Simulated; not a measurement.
How much do the gradients of MoS2 with hydrogen replacing S depend on the method?

Cell: a supercell of MoS2 (space group P6_3/mmc) built from an entry of the Crystallography Open Database (COD), with the ions relaxed around the defect (PBE).

Space group P3m1 (No. 156); a = 6.3380, c = 12.3240 Å, γ = 120.00°.

```csv
site,Wyckoff,site symmetry,x,y,z
Mo1,1a,3m.,0.0000,0.0000,0.2493
Mo2,3d,.m.,0.0001,0.5000,0.2493
Mo5,3d,.m.,0.1648,0.8352,0.7459
Mo8,1c,3m.,0.6667,0.3333,0.7479
H,1a,3m.,0.0000,0.0000,0.6675
S10,3d,.m.,0.9978,0.4989,0.6203
S13,3d,.m.,0.1667,0.8333,0.1229
S16,1c,3m.,0.6667,0.3333,0.1228
S17,1a,3m.,0.0000,0.0000,0.8740
S18,3d,.m.,0.0068,0.5034,0.8733
S21,3d,.m.,0.1666,0.8334,0.3758
S24,1c,3m.,0.6667,0.3333,0.3757
```

One atom of each set is listed.

First run. All values are calculated (DFT, PBE, plane waves and PAW, scalar-relativistic, 420 eV cutoff, Γ-centred 4×4×2 k-points, Fermi–Dirac smearing 0.01 eV, cell charge +1), not measured.

```
site  V_zz (10²¹ V/m²)     η
 Mo1             -7.03  0.00
 Mo2             -7.10  0.01
 Mo5             -9.56  0.54
 Mo8             -9.06  0.00
   H             -0.25  0.00
 S10             -3.92  0.58
 S13             -4.92  0.01
 S16             -4.98  0.00
 S17             -5.03  0.00
 S18             -6.80  0.36
 S21             -5.07  0.01
 S24             -4.68  0.00
```

Second run. The same atoms and settings, except that the functional is r2SCAN and the cutoff is 500 eV.

Problem. Given the first result, estimate the second.

Solution. 

| site | V_zz | η | change of V_zz |
| --- | --- | --- | --- |
| Mo1 | -7.18 | 0.00 | -0.15 |
| Mo2 | -7.21 | 0.01 | -0.11 |
| Mo5 | -9.72 | 0.51 | -0.16 |
| Mo8 | -9.08 | 0.00 | -0.02 |
| H | -0.27 | 0.00 | -0.02 |
| S10 | -4.13 | 0.47 | -0.21 |
| S13 | -5.02 | 0.01 | -0.10 |
| S16 | -5.06 | 0.00 | -0.08 |
| S17 | -5.10 | 0.00 | -0.07 |
| S18 | -6.95 | 0.31 | -0.15 |
| S21 | -5.10 | 0.01 | -0.03 |
| S24 | -4.76 | 0.00 | -0.08 |

The largest change of V_zz is on S10, from -3.92 to -4.13. In per cent, |V_zz| changes by 0 to +2 on Mo, +1 to +5 on S (all sites that start above 2).

The run isn't spin-polarised, and a state with spin may lie lower. The defect repeats with the cell of 24 atoms, so it feels its images: sites between two images don't show the values beside a lone defect, and zeros or small values of η there can come from the images' arrangement. Mo and S carry a gradient in the pure host already, so the values there aren't the defect's effect alone. The relaxation keeps the site symmetry 3m of the start, so the impurity can move only along its axis; a distortion that would localise the partly filled state isn't explored. A uniform background compensates the cell's charge. The defect cell has no gap above 0.1 eV on its mesh, so the values can hang on the smearing and the k-mesh. Without spin–orbit coupling (the program notes it for Mo) the gradients can shift by some per cent, and by up to a factor of two, as the program warns.

Run times: of two timed runs behind this (inputs of 24 atoms), the shorter took 3 min of wall time and the longer 3.6 min, on one thread of Arm Neoverse V1. Launch command: `dft run input.yaml --threads 1 --pin off --max-ram 3072MiB --backend cpu --events-out ev --progress --plain --runs-dir out`. The machines were shared, so the times are rough. The program was a development build.
